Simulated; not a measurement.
The relaxed structure here is a generated cell of Se: the first start was made by placing the elements on the sites of a structure type, and the end was not matched to a known phase here, so it may be hypothetical. Known forms of Se include space group No. 152.

The end point of a relaxation of Se. Space group Pm-3m (No. 221), AFLOW prototype A_cP1_221_a (A_h). Level of theory: PBEsol (plane waves to 420 eV, PAW, scalar-relativistic).

Space group Pm-3m (No. 221); a = 2.786 Å, b = 2.786 Å, c = 2.786 Å, α = 90.00°, β = 90.00°, γ = 90.00°

```tsv
atom	site	symmetry	x	y	z
Se	1b	m-3m	0.5000	0.5000	0.5000
```

```json
{
 "volume_per_atom": "21.62 Å³",
 "density": "6.06 g/cm³",
 "band_gap": "no gap (metallic)",
 "Density of states at the Fermi level": "about 0.67 states/eV/atom (0.05 eV Fermi–Dirac broadening, 17×17×17 k-mesh)",
 "shortest_distances": "Se–Se 2.79 Å",
 "k-mesh": "17×17×17"
}
```

No spin polarisation in the result.

It was reached from a disturbed copy of a I4/mmm (No. 139) cell, against which it lies -0.09 eV/atom.
